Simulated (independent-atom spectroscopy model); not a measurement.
# X-ray reflectivity of NbN / SiO₂

Simulated: specular X-ray reflectivity by Parratt recursion with Névot-Croce roughness and Henke factors; no beam divergence or background; θ is the grazing angle of incidence, not 2θ. Photon energy 8047.8 eV; layers from the top.

| layer | density (g/cm³) | thickness (nm) | roughness of its top (nm) |
| --- | --- | --- | --- |
| NbN | 8.17 | 12.9 | 0.29 |
| SiO₂ | 2.2 | substrate | 0.11 |

(θ (°), log₁₀ R): (0.100, -0.01), (0.150, -0.02), (0.200, -0.03), (0.250, -0.04), (0.300, -0.07), (0.350, -0.12), (0.400, -0.27), (0.450, -0.66), (0.500, -1.68), (0.550, -1.82), (0.600, -1.43), (0.650, -1.48), (0.700, -1.80), (0.750, -2.48), (0.800, -3.23), (0.850, -2.47), (0.900, -2.23), (0.950, -2.26), (1.000, -2.51), (1.050, -3.07), (1.100, -4.12), (1.150, -3.25), (1.200, -2.88), (1.250, -2.80), (1.300, -2.94), (1.350, -3.30), (1.400, -4.17), (1.450, -4.23), (1.500, -3.51), (1.550, -3.29), (1.600, -3.29), (1.650, -3.50), (1.700, -3.99), (1.750, -5.41), (1.800, -4.31), (1.850, -3.81), (1.900, -3.66), (1.950, -3.72), (2.000, -3.99), (2.050, -4.64), (2.100, -5.95), (2.150, -4.47), (2.200, -4.09), (2.250, -4.00), (2.300, -4.11), (2.350, -4.45), (2.400, -5.30), (2.450, -5.59), (2.500, -4.65), (2.550, -4.37), (2.600, -4.32), (2.650, -4.47), (2.700, -4.88), (2.750, -5.96), (2.800, -5.51), (2.850, -4.85), (2.900, -4.63), (2.950, -4.63), (3.000, -4.82), (3.050, -5.28)

The reflectivity stays below one half from 0.45° on. Away from its ends the grid shows 8 minima deeper than 0.02 in log₁₀ R, and log₁₀ R is -5.3 at 3.05°.
